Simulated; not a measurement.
## How far is this KNbAl4 from the hull?

Method: DFT PBE, scalar-relativistic, plane waves, PAW. All cells share a 420 eV cutoff and Γ-centred k meshes spaced at most about 0.3 Å⁻¹ (about 0.25 or finer for metals, 2π included). Spin is collinear in cells that carry moments; the others ran without spin or lost their moments.

Formation energies are uncorrected and refer to the elements' standard structures at the same level.

These are static total energies at zero pressure. Another magnetic order may lie lower.

The competitors are the elements and 3 reference phases of this chemical system (from databases or known types: Nb2Al, Nb3Al, NbAl3), relaxed at the same level; other known phases may be missing.

The candidate was reached from: CeMnNi4 type (F-43m).

```
K Al Nb
1.0
     0.00000    3.86538    3.86538
     3.86538    0.00000    3.86538
     3.86538    3.86538    0.00000
K Al Nb
1 4 1
Direct
  0.25000 0.25000 0.25000
  0.62570 0.62570 0.12290
  0.62570 0.12290 0.62570
  0.12290 0.62570 0.62570
  0.62570 0.62570 0.62570
  0.00000 0.00000 0.00000
```

Question: Where does it stand against these competitors?

Answer: Not stable. Its formation energy is 0.250 eV/atom. The lowest competing mixture at this composition is this:

```
phase       space group             source  share of atoms  ΔE_f (eV/atom)
    K                 -            element          0.1667         -0.0013
   Al                 -            element          0.1667           0.000
NbAl3  I4/mmm (No. 139)  Materials Project          0.6667          -0.422
```

The lowest database cell of K (-0.0013) lies slightly below the reference, hence the non-zero entry.

The mixture lies at -0.282 eV/atom, and the candidate lies 0.53 eV/atom above it. The candidate matches no cell in the subsets of the Crystallography Open Database and the Materials Project at hand. A phase this far over the hull is unlikely to be made. It carries parallel moments up to 1.1 μB.
